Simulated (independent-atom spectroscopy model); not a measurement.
Simulated: specular X-ray reflectivity by Parratt recursion with Névot-Croce roughness and Henke factors; no beam divergence or background; θ is the grazing angle of incidence, not 2θ. Photon energy 8047.8 eV (λ = 1.5406 Å).

**Question.** A film of HfO₂ lies on Si (density 2.33 g/cm³, roughness 0.12 nm). What thickness, density and surface roughness give this curve?

(θ (°), log₁₀ R): (0.100, -0.02), (0.150, -0.03), (0.200, -0.04), (0.250, -0.06), (0.300, -0.10), (0.350, -0.19), (0.400, -0.47), (0.450, -1.31), (0.500, -1.79), (0.550, -1.40), (0.600, -1.51), (0.650, -1.95), (0.700, -2.91), (0.750, -2.60), (0.800, -2.22), (0.850, -2.22), (0.900, -2.50), (0.950, -3.17), (1.000, -3.75), (1.050, -3.00), (1.100, -2.78), (1.150, -2.85), (1.200, -3.20), (1.250, -4.07), (1.300, -4.08), (1.350, -3.42), (1.400, -3.25), (1.450, -3.35), (1.500, -3.74), (1.550, -4.82), (1.600, -4.43), (1.650, -3.81), (1.700, -3.66), (1.750, -3.77), (1.800, -4.18), (1.850, -5.46), (1.900, -4.77), (1.950, -4.17), (2.000, -4.02), (2.050, -4.13), (2.100, -4.54), (2.150, -5.80), (2.200, -5.09), (2.250, -4.50), (2.300, -4.35), (2.350, -4.46), (2.400, -4.85), (2.450, -5.86), (2.500, -5.37), (2.550, -4.81)

**Answer.** The curve was made with thickness 14.5 nm, density 8.28 g/cm³ and roughness 0.38 nm. In a fit the fringe spacing fixes the thickness, the fringe contrast, and the critical angle where the film's is the higher one, the density, and the decay at high angle the roughness. Three successive clear minima on this grid, from 1.85° to 2.45°, give λ/(2Δsin θ) ≈ 15 nm without a refraction correction.
